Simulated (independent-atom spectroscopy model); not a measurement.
Simulated: angle-resolved photoelectron peak ratio of a uniform film on a substrate, with effective attenuation lengths from TPP-2M inelastic mean free paths (nominal band gaps) corrected for elastic scattering by the single-scattering albedo, Dirac-Hartree-Slater cross sections, magic-angle geometry in the dipole approximation. Angles are from the surface normal. Film LiNbO₃ (4.37 g/cm³) on Si (2.33 g/cm³), photon energy 1486.7 eV, peaks O 1s (film) and Si 2s (substrate).

Attenuation lengths: 1.71 nm for the film peak in the film, 2.27 nm for the substrate peak in the film and 2.75 nm in the substrate.

Problem. The model is R = R∞·[1 − exp(−d/(L_f cos θ))]/exp(−d/(L_s cos θ)), with L_f and L_s the lengths of the film and substrate peaks in the film, and R∞ = 2.026 the ratio of the two bulk signals. How thick is the film?

| emission angle (°) | film/substrate ratio |
| --- | --- |
| 0 | 0.696 |
| 10 | 0.708 |
| 20 | 0.745 |
| 30 | 0.815 |
| 40 | 0.934 |
| 45 | 1.02 |
| 50 | 1.14 |
| 55 | 1.30 |

Solution. d = 0.54 nm. At normal emission 1 − exp(−d/L_f) = 0.271 and exp(−d/L_s) = 0.788, which gives R ≈ 0.696.
